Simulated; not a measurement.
AcSe2 (fluorite structure)

The computed numbers are results of PBE, scalar-relativistic (no spin polarisation) in a plane-wave PAW code at 600 eV, 8×8×8 k-mesh, Gaussian smearing of 0.05 eV; PAW files: the program's generated set soft_2.

```
CELL_PARAMETERS angstrom
0.00000 3.67984 3.67984
3.67984 0.00000 3.67984
3.67984 3.67984 0.00000
ATOMIC_POSITIONS crystal
Ac 0.00000 0.00000 0.00000
Se 0.25000 0.25000 0.25000
Se 0.75000 0.75000 0.75000
```

The cell came from substitution into a structure type; whether the compound takes it is for experiment to say.

The run above is the reference. The same cell was run again with other input settings; several of them aren't fit for production, so the rows show the settings' effect and aren't properties of the material.

```tsv
keys changed	outcome	ΔE (meV/atom)	P (GPa)	gap on the mesh (eV)	cell moment (μB)	largest force component (eV/Å)	SCF iterations	rough core-seconds	new warnings
none (reference)	converged	0.0	0.0	metal	–	0.000	–	–	–
scf.occupations.width: 0.05 → null; scf.occupations.method: "gaussian" → "tetrahedron_uncorrected"	converged	10.6	0.0	metal	–	0.000	10	13	band table not solved further
hamiltonian.hubbard: {"sites": [{"species": "Ac", "l": "f", "u_eff": 6.0}], "double_counting": "amf"}; basis.xc_grid: 2	converged	–	0.0	metal	–	0.000	11	15	filled band counts differ across k points
basis.ecutwfc: 600 → "58.8 Ry"; hamiltonian.hubbard: {"sites": [{"species": "Ac", "l": "f", "u_eff": 4.0}], "double_counting": "fll"}	converged	–	1.9	metal	–	0.000	10	20	filled band counts differ across k points
kpoints.mp_grid.grid: [8, 8, 8] → [10, 10, 10]	converged	-1.2	-0.1	metal	–	0.000	8	15	–
hamiltonian.xc: "pbe" → "r2scan"; basis.ecutwfc: 600 → "33.1 Ry"	converged	–	-0.1	metal	–	0.000	9	17	cutoff below recommended
hamiltonian.hubbard: {"sites": [{"species": "Ac", "l": "f", "u_eff": 8.0}], "double_counting": "fll"}	converged	–	3.5	metal	–	0.000	9	14	filled band counts differ across k points
basis.xc_grid: 4; basis.ecutwfc: 600 → "600 eV"; scf.initial_density.chi_scale: 0.0	converged	0.0	0.0	metal	–	0.000	7	13	–
```

ΔE is the energy with the smearing extrapolated to zero. It is left out where the change alters the Hamiltonian or the spin treatment. The varied runs start from atomic densities (corrected by the program's trained start where that serves), with the default search for lower states unless a row changes it.

Problem. What happens with these changes: kpoints.mp_grid.grid: [8, 8, 8] → [10, 10, 10]; basis.xc_grid: 2?

Solution. outcome converged, ΔE (meV/atom) -1.2, P (GPa) -0.1, gap on the mesh (eV) metal, largest force component (eV/Å) 0.000, SCF iterations 8, rough core-seconds 16.

Problem. What happens with these changes: kpoints.mp_grid.grid: [8, 8, 8] → [3, 3, 3]?

Solution. outcome converged, ΔE (meV/atom) 7.0, P (GPa) 0.2, gap on the mesh (eV) metal, largest force component (eV/Å) 0.000, SCF iterations 10, rough core-seconds 4.

Of the reference: No spin–orbit coupling, a notable omission for heavy elements. The cell is a metal with an odd number of electrons, and spin polarisation wasn't tried.

Hardware used for the timed runs behind this: 2 threads of Intel Xeon Platinum 8375C (Ice Lake). The hosts were shared with other jobs. The program was a development build.
